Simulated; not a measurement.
NiSb:
```cif
data_Ni2Sb2
_chemical_formula_sum 'Ni2 Sb2'
_space_group_name_H-M_alt 'P63/mmc'
_space_group_IT_number 194
_space_group_name_Hall '-P 6c 2c'
_cell_length_a 3.91433
_cell_length_b 3.91433
_cell_length_c 5.07434
_cell_angle_alpha 90.000
_cell_angle_beta 90.000
_cell_angle_gamma 120.000
loop_
_atom_site_label
_atom_site_type_symbol
_atom_site_symmetry_multiplicity
_atom_site_Wyckoff_symbol
_atom_site_fract_x
_atom_site_fract_y
_atom_site_fract_z
_atom_site_occupancy
Ni1 Ni 2 a 0.00000 0.00000 0.00000 1
Sb1 Sb 2 c 0.33333 0.66667 0.25000 1
```

Relaxed with PBEsol.

**Question.** Decompose the optical modes at the zone centre into irreducible representations, and say which are infrared and Raman allowed.

**Answer.** Point group 6/mmm: Γ_opt = A2u + B1g + B2u + E1u + E2g + E2u. Infrared: A2u, E1u. Raman: E2g.

**Question.** Assign frequencies (DFPT, DFT-PBEsol with PAW potentials).

**Answer.** E2u 137, E2g 137, B1g 149, A2u 165, E1u 216, B2u 266 cm⁻¹.

Subscripts of B labels follow the axes of the standard setting.

Space group P6_3/mmc (NiAs type). Symmetry was held in the PBEsol relaxation; of distortions, only those at the zone centre were tested. No spin polarisation was allowed. As this level gives no gap, phonon frequencies hold no LO–TO term and depend on the k-mesh and smearing (Fermi–Dirac, 0.1 eV here). Spin–orbit coupling is left out wherever it is not named.

Potentials: the later of the program's two PAW sets.
